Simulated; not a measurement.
The relaxed structure here is a generated cell of Zr: the first start was made by placing the elements on the sites of a structure type, and the end was not matched to a known phase here, so it may be hypothetical. Known forms of Zr include space group No. 194.

One starting cell of Zr (a generated cell, Zr placed in the omega structure type) was relaxed twice with the program (plane waves, PAW, scalar-relativistic): with r2SCAN at 500 eV and with PBE at 420 eV. The r2SCAN result:

```
Zr
1.0
    5.03914     0.00000     0.00000
   -2.51957     4.36403     0.00000
    0.00000     0.00000     3.15692
Zr
3
Direct
  0.00000   0.00000   0.00000
  0.33333   0.66667   0.50000
  0.66667   0.33333   0.50000
```

| quantity | r2SCAN | PBE |
|---|---|---|
| space group | P6/mmm | P6/mmm |
| volume (Å³/atom) | 23.14 | (withheld) |
| a (Å) | 5.039 | (withheld) |
| c (Å) | 3.157 | (withheld) |
| gap (eV, no spin-orbit coupling) | 0.00 | (withheld) |

Q: Fill in the PBE column.

A: 
- volume (Å³/atom), PBE: 23.11
- a (Å), PBE: 5.043
- c (Å), PBE: 3.148
- gap (eV, no spin-orbit coupling), PBE: 0.00

Both levels end in the same structure; PBE's volume is within 0.5 % of r2SCAN's. Neither column is exact.

No spin polarisation in the result.

The run could not lose the symmetry of its start; a randomly shaken copy of 6 atoms returns to this structure.

All atoms sit on sites fixed by symmetry, so only the cell could relax.

The program is an electronic-structure code.
